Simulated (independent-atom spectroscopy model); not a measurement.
## P₂W: calculated X-ray and electron spectroscopy data

Density 9.298 g/cm³ (from a cell in the Crystallography Open Database); formula mass 246 g/mol; mass fractions P 25.2 %, W 74.8 %.

**Photoelectron survey.** Peak areas are calculated for a homogeneous solid (computed cross sections, dipole angular factors, TPP-2M paths, tabulated binding energies of the elements, no chemical shifts). The TPP-2M gap parameter is set to 0, which shortens the paths if the solid is an insulator. The tabulated P 2p energy lies about 5 eV above that of elemental phosphorus, near the values of phosphates. At this photon energy non-dipole terms are ignored and TPP-2M is extrapolated. Listed are full shells bound by more than 14 eV, with kinetic energy above 150 eV and area above 1 % of the strongest (a doublet is listed only if both partners pass the cuts on binding and kinetic energy, and then whole if its stronger partner passes 1 %); Auger lines and the 2s levels of N, O and F are left out, and shallow levels are bands in real solids.

Conditions: photon energy 2984.3 eV, 45° between source and analyser.

| binding energy (eV) | assignment | relative intensity |
| --- | --- | --- |
| 31.4 | W 4f7/2 | 7.4 |
| 33.6 | W 4f5/2 | 5.9 |
| 36.8 | W 5p3/2 | 3.2 |
| 45.3 | W 5p1/2 | 1.7 |
| 75.6 | W 5s | 1.6 |
| 135.3 | P 2p3/2 | 2.4 |
| 136.2 | P 2p1/2 | 1.2 |
| 189.3 | P 2s | 5.8 |
| 243.5 | W 4d5/2 | 28.3 |
| 255.9 | W 4d3/2 | 20.2 |
| 423.6 | W 4p3/2 | 19.7 |
| 490.4 | W 4p1/2 | 9.4 |
| 594.1 | W 4s | 7.1 |
| 1809.0 | W 3d5/2 | 100.0 |
| 1872.0 | W 3d3/2 | 69.0 |
| 2145.5 | P 1s | 39.4 |
| 2281.0 | W 3p3/2 | 32.3 |
| 2575.0 | W 3p1/2 | 9.8 |
| 2820.0 | W 3s | 3.6 |

**Core-loss edges.** Simulated for a thin specimen: atoms × partial cross section (first Born approximation, Dirac-Hartree-Slater continuum), single scattering, no white lines or giant resonances. The tabulated P 2p energy lies about 5 eV above that of elemental phosphorus, near the values of phosphates. Listed are K, p, d and f edges from 35 to 3200 eV; where a pair is split by more than 0.35 of the window only the lower edge is given, and overlap of windows is ignored.

Conditions: 80 keV beam, collection semi-angle 50 mrad, window 100 eV.

```
edge (eV)  assignment  relative intensity  cross section (b)
       37      W O2,3               100.0             301000
      135      P L2,3                78.9             119000
      244      W N4,5                 3.5              10500
      424        W N3                0.80               2410
     1809        W M5                0.20                599
     2146         P K               0.078                117
     2281        W M3               0.043                129
```

**X-ray fluorescence.** Calculated with the Sherman equation for a thick sample under monochromatic light: primary fluorescence only, ideal detector. Only a fixed set of main lines is modelled (Kα, Kβ; from Sc Lℓ, Lη, Lα, Lβ1-4,6,15, Lγ1-3; from Gd Mα and Mβ, which are rough), and Siegbahn partners within 80 eV are merged at their weighted mean. Lines under 1 keV or 0.3 % are left out.

Conditions: 8.048 keV photons, incidence 45°, take-off 45° from the surface.

```
energy (keV)  assignment  relative intensity  depth (μm)
       1.773     W Mα1,2               100.0        0.68
       1.834        W Mβ                23.5        0.48
       2.010     P Kα1,2                33.5        0.24
       2.136     P Kβ1,3                 1.7        0.28
```

The depth is the 1/e sampling depth of each line in this geometry.

**X-ray optical constants.** With n = 1 − δ + iβ, δ and β are computed by summing Henke factors over the formula unit; they are rough near edges. The attenuation length counts photoabsorption alone, and no critical angle is given where β exceeds 0.3 δ.

```tsv
hν (eV)	δ	β	attenuation length (μm)	critical angle (°)
183.3	1.010e-02	1.568e-02	0.0343	–
277	8.477e-03	8.001e-03	0.0445	–
1253.6	7.416e-04	1.574e-04	0.500	2.21
1530	4.713e-04	8.329e-05	0.774	1.76
3020	1.640e-04	5.212e-05	0.627	–
5414.7	5.428e-05	6.698e-06	2.72	0.597
8610	2.094e-05	1.260e-06	9.09	0.371
9251.7	1.793e-05	9.698e-07	11.0	0.343
```

The total electron density is 2.37 per Å³.
